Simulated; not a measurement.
Input:

MoSe$_{2}$:
```
CELL_PARAMETERS angstrom
      3.31985     0.00000     0.00000
     -1.65992     2.87507     0.00000
      0.00000     0.00000    13.63876
ATOMIC_POSITIONS crystal
  Mo 0.66667 0.33333 0.75000
  Mo 0.33333 0.66667 0.25000
  Se 0.33333 0.66667 0.87123
  Se 0.66667 0.33333 0.12877
  Se 0.66667 0.33333 0.37123
  Se 0.33333 0.66667 0.62877
```

This is the r²SCAN-relaxed structure.

Question: All from r²SCAN in a plane-wave PAW code, unless another level is named. Estimate the formation energy from the elements (no fitted shifts).

Answer: -0.75 eV/atom.

Question: Next, the smallest direct gap on the standard path?

Answer: 1.47 eV.

Question: Predict the band gap.

Answer: 1.19 eV (indirect).

Question: Next, the valence-band maximum?

Answer: at Γ.

Space group P6_3/mmc. Symmetry was held in the r²SCAN relaxation. No spin polarisation was allowed. A crystal of weakly bound layers computed without a dispersion correction: the cell and the soft elastic constants depend strongly on that. The references are the lowest solids computed at this level, not always the standard phases. Spin–orbit coupling is left out wherever it is not named.

Potentials: the earlier of the program's two PAW sets.
